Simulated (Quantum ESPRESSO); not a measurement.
# Band energies of Na2Se at -3 % isotropic strain

```
CELL_PARAMETERS angstrom
      0.00000     3.28494     3.28494
      3.28494     0.00000     3.28494
      3.28494     3.28494     0.00000
ATOMIC_POSITIONS crystal
  Na 0.25000 0.25000 0.25000
  Na 0.75000 0.75000 0.75000
  Se 0.00000 0.00000 0.00000
```

PBEsol (pw.x of Quantum ESPRESSO, ONCV potentials, without SOC); path ΓXWKΓLUWLK,UX; energies in eV from the valence-band maximum.

```
k (1/Å)  point  band 13  band 14  band 15  band 16  band 17  band 18  band 19  band 20
-------  -----  -------  -------  -------  -------  -------  -------  -------  -------
0.00         Γ   -22.19   -10.75     0.00     0.00     0.00     2.25     7.32     7.32
0.43             -22.19   -10.61    -1.05    -0.26    -0.26     3.83     6.44     6.83
0.96         X   -22.18   -10.40    -1.76    -0.58    -0.58     3.38     5.57     9.02
1.43         W   -22.18   -10.40    -1.25    -1.25    -0.74     4.54     6.90     7.19
1.77         K   -22.18   -10.41    -1.49    -1.15    -0.45     4.15     6.26     8.15
2.08             -22.18   -10.48    -1.53    -0.90    -0.20     5.33     5.48     7.18
2.58             -22.19   -10.72    -0.44    -0.08     0.00     2.81     7.14     7.43
2.79         Γ   -22.19   -10.75     0.00     0.00     0.00     2.25     7.32     7.32
2.99             -22.19   -10.72    -0.47    -0.03    -0.03     2.82     7.15     7.43
3.51             -22.21   -10.50    -1.92    -0.16    -0.16     4.43     6.59     6.75
3.62         L   -22.22   -10.49    -1.97    -0.17    -0.17     4.46     6.56     6.71
3.97             -22.19   -10.44    -1.69    -0.84    -0.31     4.83     5.81     7.51
4.20         U   -22.18   -10.41    -1.49    -1.15    -0.45     4.15     6.26     8.15
4.54         W   -22.18   -10.40    -1.25    -1.25    -0.74     4.54     6.90     7.19
5.02             -22.20   -10.47    -1.88    -0.42    -0.23     4.88     5.69     6.98
5.22         L   -22.22   -10.49    -1.97    -0.17    -0.17     4.46     6.56     6.71
5.38             -22.20   -10.47    -1.90    -0.37    -0.21     4.78     5.82     6.90
5.80         K   -22.18   -10.41    -1.49    -1.15    -0.45     4.15     6.26     8.15
5.80         U   -22.18   -10.41    -1.49    -1.15    -0.45     4.15     6.26     8.15
6.14         X   -22.18   -10.40    -1.76    -0.58    -0.58     3.38     5.57     9.02
```

The PBEsol gap is direct, 2.25 eV at Γ.

Spin-orbit splittings are left out.

Geometry strained from the cell relaxed with PBEsol, atoms relaxed again.
